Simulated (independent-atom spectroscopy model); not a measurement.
Electron backscattering and penetration of CoSi₂

Material: CoSi₂, density 4.95 g/cm³ (nominal value). Simulated by single-scattering Monte Carlo in a thick homogeneous target (6000 tracks per energy, so values carry statistical noise): Dirac partial-wave elastic cross sections of free atoms and continuous slowing down by the Joy-Luo formula, without straggling or secondary electrons. Tracks are followed down to 3 % of the beam energy or 100 eV, whichever is larger.

Beam tilt 0° from the normal.

```
beam (keV)  backscatter coefficient  mean exit energy / beam energy  depth holding 99 % of tracks (nm)  median deposition depth (nm)  radius holding 90 % of exits (nm)
         7                     0.23                            0.64                                310                           100                                180
        15                     0.23                            0.65                               1100                           370                                650
        30                     0.22                            0.64                               3600                          1200                               2100
```

Run: 1.3 s of CPU time on 1 thread of Intel(R) Xeon(R) Processor @ 2.60GHz (shared host), peak memory 0.87 GiB.
